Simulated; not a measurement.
Clean, relaxed (100) surface of BP, space group P6_3mc (No. 186) (top face towards +c; atoms held fixed, by place in the list: 1, 2, 3, 4, 5, 6):

```
CELL_PARAMETERS angstrom
3.17930 0.00000 0.00000
0.00000 5.27444 0.00000
0.00000 0.00000 23.42449
ATOMIC_POSITIONS crystal
B 0.00000 0.99955 0.36287
P 0.00000 0.62545 0.36287
B 0.50000 0.49955 0.40205
P 0.50000 0.12545 0.40205
B 0.50000 0.99955 0.48041
P 0.50000 0.62545 0.48041
B 0.00000 0.49777 0.51922
P 0.00000 0.12641 0.51939
B 0.00000 0.00044 0.59892
P 0.00000 0.63135 0.59951
B 0.50000 0.46771 0.62278
P 0.50000 0.12752 0.63700
```

Computed with DFT PBEsol, scalar-relativistic, plane waves, PAW. Settings: cutoff 420 eV, Γ-centred mesh 8×5×1 on the computed 12-atom cell, Gaussian smearing of 0.05 eV; no spin polarisation. A dipole correction removes the field between periodic images along c.

CO is adsorbed on the top face, one adsorbate per 16.8 Å², and relaxed from 3 starting sites (fractions of a and b). E_ads counts from the clean slab and the free adsorbate (spin-polarised where it has unpaired electrons); negative means bound. Heights count from the highest slab atom after relaxation. Δp counts per cell along +c. Bonded neighbours lie within 1.25 times the sum of covalent radii (1.35 for H) and, on that scale, within 12 % of the closest. With the adsorbate the cell is lengthened along c to keep the vacuum.

| start | ends at | E_ads (eV) | height (Å) | shortest contact | Δp (e·Å) | whole? |
| --- | --- | --- | --- | --- | --- | --- |
| top (P) at (0.50, 0.13) | (0.50, 0.58), 1 bonded neighbour (B) | -1.21 | 1.31 | C–B 1.51 Å | +0.030 | yes |
| hollow (B-B-P) at (0.83, 0.37) | (0.50, 0.58), 1 bonded neighbour (B) | -1.21 | 1.31 | C–B 1.51 Å | +0.030 | yes |
| bridge (B-B) at (0.75, 0.23) | not bound | -0.05 | 2.43 |  |  |  |


Each end is the local minimum or symmetric point that its start leads to. The slab is only 6.4 Å thick, so the energies aren't converged with thickness.

The reference crystal is the wurtzite form of BP, which isn't its usual structure.

Wall times, where recorded: PBEsol cell relaxation (4 atoms), 7.3 s on 4 threads; PBEsol relaxation (5 runs, 2 to 14 atoms), 42 s to 13 min each on one thread. They ran on Arm Neoverse V2 or Intel Xeon 6975P-C (Granite Rapids), where recorded. Launch command of the longest: `dft run input.yaml --threads 1 --pin off --max-ram 2560MiB --backend cpu --events-out ev --progress --plain --runs-dir out`. The times give a sense of scale, and aren't a controlled comparison. Some hosts were shared with other jobs. The program was a development build.
